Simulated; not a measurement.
AcSe, relaxed from a CuPt-type start to space group Fm-3m (read at 0.02 Å)

Method: PBEsol, scalar-relativistic; no spin polarisation; PAW, 600 eV, 8×8×8 k-mesh, Gaussian smearing of 0.05 eV. The datasets are the program's generated set soft_2.

```
Ac Se
1.0
     2.20078    1.27062    3.60624
    -2.20078    1.27062    3.60624
     0.00000   -2.54124    3.60624
Ac Se
1 1
Direct
  0.50000 0.50000 0.50000
  0.00000 0.00000 0.00000
```

The start was a prototype's sites filled with these elements, not a measured cell.

The cell has space group R-3m (read at 0.01 Å). In it the stress is 0.01, 0.01, -0.07, 0.00, 0.00, 0.00 GPa, so the shape isn't fully relaxed, and the largest force component 0.000 eV/Å. Each change below starts from this cell, without further relaxation. Stress is in GPa, positive in compression, in the order xx, yy, zz, yz, xz, xy; energies are counted from the cell above and are free energies with the smearing's entropy, which match forces and stress in a metal.

Task: One atom was moved along a Cartesian axis, and these forces appeared. Which atom, and about how far?
```tsv
atom	Fx (eV/Å)	Fy	Fz
Ac1	0.000	-1.225	-0.033
Se2	0.000	1.225	0.033
```

Result: Atom 1 (Ac) is moved by 0.20 Å along y; the energy changes by 122.5 meV per cell. Moving the other atom the opposite way is the same thing.

Task: A single strain component, atoms carried along, gave the stress -3.03, -1.08, -1.83, 0.90, 0.00, 0.00. Which component, and about how large?

Result: An engineering strain of 3 % in xx; the energy changes by 17.8 meV per cell.

Spin–orbit coupling, which matters for such heavy elements, is left out. The cell is a metal with an odd number of electrons, and spin polarisation wasn't tried.

Cost: 3 timed runs behind this (PBEsol single point; inputs of 2 atoms) took 14 to 22 s of wall time each, on 4 threads (processor not recorded). The program was a development build.
